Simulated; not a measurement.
TaTe:
```cif
data_Ta4Te4
_chemical_formula_sum 'Te4 Ta4'
_space_group_name_H-M_alt 'Cmcm'
_space_group_IT_number 63
_space_group_name_Hall '-C 2c 2'
_cell_length_a 3.55926
_cell_length_b 10.06679
_cell_length_c 4.68994
_cell_angle_alpha 90.000
_cell_angle_beta 90.000
_cell_angle_gamma 90.000
loop_
_atom_site_label
_atom_site_type_symbol
_atom_site_symmetry_multiplicity
_atom_site_Wyckoff_symbol
_atom_site_fract_x
_atom_site_fract_y
_atom_site_fract_z
_atom_site_occupancy
Te1 Te 4 c 0.00000 0.36255 0.25000 1
Ta1 Ta 4 c 0.00000 0.07865 0.25000 1
```
(The calculation used a cell of 4 atoms; values per cell refer to that cell.)

Relaxed at zero pressure with the unnamed program at the PBEsol level (PAW).

Q: The volume is lowered by 6 % and shape and atoms relax at that volume. What pressure results, and how do the axes share the change?

A: 8.5 GPa; a -3.3 %, b -0.9 %, c -1.8 %; the energy rises by 32 meV/atom.

Q: Give the new structure.

A: 
Space group Cmcm (No. 63); a = 3.440 Å, b = 9.972 Å, c = 4.604 Å, α = β = γ = 90.00°

| atom | site | symmetry | x | y | z |
|---|---|---|---|---|---|
| Te | 4c | m2m | 0.0000 | 0.3608 | 0.2500 |
| Ta | 4c | m2m | 0.0000 | 0.0807 | 0.2500 |

The phase is kept; no other phase was compared at this pressure.

The start of the workflow was typed in or built on a structure type; neither database checked (COD, Materials Project) lists it. Its standing as an ambient phase is unchecked. The PBEsol relaxation kept the symmetry of its start; whether a distortion lowers the energy is not shown. The run is not spin-polarised. Spin–orbit coupling is left out wherever it is not named.

Potentials: the earlier of the program's two PAW sets. The files were generated under PBE; for other functionals the program regenerates the frozen cores, and for LDA and PBEsol the local potential too.
